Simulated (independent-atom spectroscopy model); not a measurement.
Simulated: angle-resolved photoelectron peak ratio of a uniform film on a substrate, with effective attenuation lengths from TPP-2M inelastic mean free paths (nominal band gaps) corrected for elastic scattering by the single-scattering albedo, Dirac-Hartree-Slater cross sections, magic-angle geometry in the dipole approximation. Angles are from the surface normal. Film W (19.12 g/cm³) on SiO₂ (2.2 g/cm³), photon energy 1486.7 eV, peaks W 4d5/2 (film) and O 1s (substrate).

Attenuation lengths: 1.27 nm for the film peak in the film, 1.04 nm for the substrate peak in the film and 2.59 nm in the substrate.

Task: The model is R = R∞·[1 − exp(−d/(L_f cos θ))]/exp(−d/(L_s cos θ)), with L_f and L_s the lengths of the film and substrate peaks in the film, and R∞ = 2.307 the ratio of the two bulk signals. How thick is the film?

```
emission angle (°)  film/substrate ratio
                 0                 0.858
                10                 0.874
                20                 0.926
                30                  1.03
                40                  1.20
                45                  1.33
                50                  1.51
                55                  1.77
```

Result: d = 0.38 nm. At normal emission 1 − exp(−d/L_f) = 0.258 and exp(−d/L_s) = 0.694, which gives R ≈ 0.858.
